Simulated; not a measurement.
TiO2:
```
TiO2
1.0
    4.59693     0.00000     0.00000
    0.00000     4.59693     0.00000
    0.00000     0.00000     2.95356
Ti O
2 4
Direct
  0.00000   0.00000   0.00000
  0.50000   0.50000   0.50000
  0.30463   0.30463   0.00000
  0.80463   0.19537   0.50000
  0.19537   0.80463   0.50000
  0.69537   0.69537   0.00000
```

Relaxed with r²SCAN.

Problem. Give charges and volumes of the independent atoms from Bader basins, DFT-r²SCAN with PAW potentials.

Solution. 

```
atom  Bader charge (e)  Bader volume (Å³)
----  ----------------  -----------------
Ti1              +2.38                6.8
O3               -1.19               12.2
```

Space group P4_2/mnm (rutile). The r²SCAN relaxation kept the symmetry of its start. No spin polarisation was allowed.

Potentials: the later of the program's two PAW sets.
